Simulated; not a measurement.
A model phase of Ga is cubic.

Simulated powder pattern, Cu Kα, λ = 1.54184 Å (kinematic, ideal powder, no thermal factors, no anomalous dispersion; the 18 strongest lines at most, above 1 %, up to 2θ = 90°):

```tsv
2θ (°)	I/Imax (%)
26.73	100
44.35	76
52.54	45
64.53	12
71.14	17
81.65	24
87.80	13
```

Index the lines and give the lattice centring and cell parameters.

With 1/d² = (h² + k² + l²)/a², the values of sin²θ stand in the ratios 3 : 8 : 11 : 16 : 19 : 24 : 27. Centring F, a = b = c = 5.777 Å, α = β = γ = 90.00°. Lines: 26.73° (111), 44.35° (220), 52.54° (311), 64.53° (400), 71.14° (331), 81.65° (422), 87.80° (511)+(333). The structure behind the pattern has space group Fd-3m, origin choice 1 (No. 227); the lines alone need not fix it.

The structure was relaxed: r2SCAN, not spin-polarised, no dispersion term. This is a model phase: the elements were set into a structure type, and it need not exist. (spglib and pymatgen; tolerance 0.01 Å.)
